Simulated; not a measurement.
AgI:
```
CELL_PARAMETERS angstrom
      0.00000     3.17405     3.17405
      3.17405     0.00000     3.17405
      3.17405     3.17405     0.00000
ATOMIC_POSITIONS crystal
  Ag 0.00000 0.00000 0.00000
  I  0.25000 0.25000 0.25000
```

Tensor components refer to the Cartesian frame of this cell.

Give the proper piezoelectric stress tensor with relaxed ions from plane-wave PAW LDA.

In C/m², rows x, y, z, Voigt columns; mesh uncertainty up to 0.00.
```
0.00  0.00  0.00  0.18  0.00  0.00
0.00  0.00  0.00  0.00  0.18  0.00
0.00  0.00  0.00  0.00  0.00  0.18
```

The elastic tensor of the same run (GPa):

|  | 1 | 2 | 3 | 4 | 5 | 6 |
|---|---|---|---|---|---|---|
| 1 | 46.4 | 38.8 | 38.8 | 0.0 | 0.0 | 0.0 |
| 2 | 38.8 | 46.4 | 38.8 | 0.0 | 0.0 | 0.0 |
| 3 | 38.8 | 38.8 | 46.4 | 0.0 | 0.0 | 0.0 |
| 4 | 0.0 | 0.0 | 0.0 | 10.8 | 0.0 | 0.0 |
| 5 | 0.0 | 0.0 | 0.0 | 0.0 | 10.8 | 0.0 |
| 6 | 0.0 | 0.0 | 0.0 | 0.0 | 0.0 | 10.8 |

Convert to strain constants d = e·S.

In pC/N:
```
 0.0   0.0   0.0  16.6   0.0   0.0
 0.0   0.0   0.0   0.0  16.6   0.0
 0.0   0.0   0.0   0.0   0.0  16.6
```

Space group F-43m (zinc blende). Symmetry was held in the LDA relaxation. No spin polarisation was allowed. Signs of piezoelectric constants follow the polarity of the cell as given. Scalar-relativistic: spin–orbit coupling is off unless named, which matters more the heavier the elements.

Potentials: the earlier of the program's two PAW sets. The files were generated under PBE; for other functionals the program regenerates the frozen cores, and for LDA and PBEsol the local potential too.
